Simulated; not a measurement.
TaAl (L1₀ or tetragonal B2, P4/mmm) at seven volumes, plane-wave PAW PBEsol, shape and atoms relaxed at each. One row is withheld.

| V (Å³/atom) | P (GPa) |
|---|---|
| 14.899 | 18.77 |
| 15.390 | 11.53 |
| 15.881 | 5.32 |
| 16.372 | -0.04 |
| 16.863 | ? |
| 17.355 | -8.59 |
| 17.846 | -12.00 |

### Question
Fit the shown pressures and predict the withheld one.

### Answer
P = (3/2)B₀(x^(7/2) − x^(5/2))[1 + (3/4)(B′ − 4)(x − 1)] with x = (V₀/V)^(2/3). Least squares on the six rows gives V₀ = 16.369 Å³/atom, B₀ = 165 GPa, B′ = 4.01. At V = 16.863, x = 0.9804 and P = -4.62 GPa. The run itself gave -4.63 GPa.

The start of the workflow was typed in or built on a structure type; neither database checked (COD, Materials Project) lists it. Its standing as an ambient phase is unchecked. Symmetry was held in the PBEsol relaxation; of distortions, only those at the zone centre were tested. The run is not spin-polarised. Scalar-relativistic: spin–orbit coupling is off unless named, which matters more the heavier the elements.

Potentials: the earlier of the program's two PAW sets. The files were generated under PBE; for other functionals the program regenerates the frozen cores, and for LDA and PBEsol the local potential too.
